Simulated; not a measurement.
PbSe in space group Cmcm (No. 63; Pb on 4c, Se on 4c), plane-wave PAW PBE. The conduction-band minimum lies on the Σ0–Γ line, 22 % of the way from Σ0, with 2 equivalent valleys. Second derivatives d²E/dk² of the lowest band at one valley (eV·Å²), along Cartesian directions:

```
direction  d²E/dk²
---------  -------
[100]        57.64
[010]        36.39
[001]        65.18
[110]        47.04
[101]        61.15
[011]        50.81
```

Problem. Find the principal effective masses, the density-of-states mass and the conductivity mass.

Solution. Off-diagonal terms follow from H_xy = H[110] − (H_xx + H_yy)/2, and m*/mₑ = 7.620 eV·Å² over each eigenvalue: 0.12, 0.13, 0.21. One valley's DOS mass (m₁m₂m₃)^(1/3) = 0.15, conductivity mass 3/(Σ 1/mᵢ) = 0.14 mₑ.

Problem. What effective density of states Nc follows at 300 K for parabolic valleys?

Solution. Nc = 2.509e19 × 2 × (0.15)^(3/2) ≈ 2.9e18 cm⁻³.

The first step of the workflow began from a Materials Project structure, measured or hypothetical; the Crystallography Open Database copy checked does not list it. It is not the phase usual at ambient conditions (space group No. 225). The cell was relaxed with PBE under the symmetry of its start; whether a distortion lowers the energy is not shown. A crystal of weakly bound layers computed without a dispersion correction: the cell and the soft elastic constants depend strongly on that. Spin–orbit coupling is left out wherever it is not named.

Potentials: the later of the program's two PAW sets.

Edges and masses are those of Kohn–Sham bands, whose gap is no quasiparticle gap.
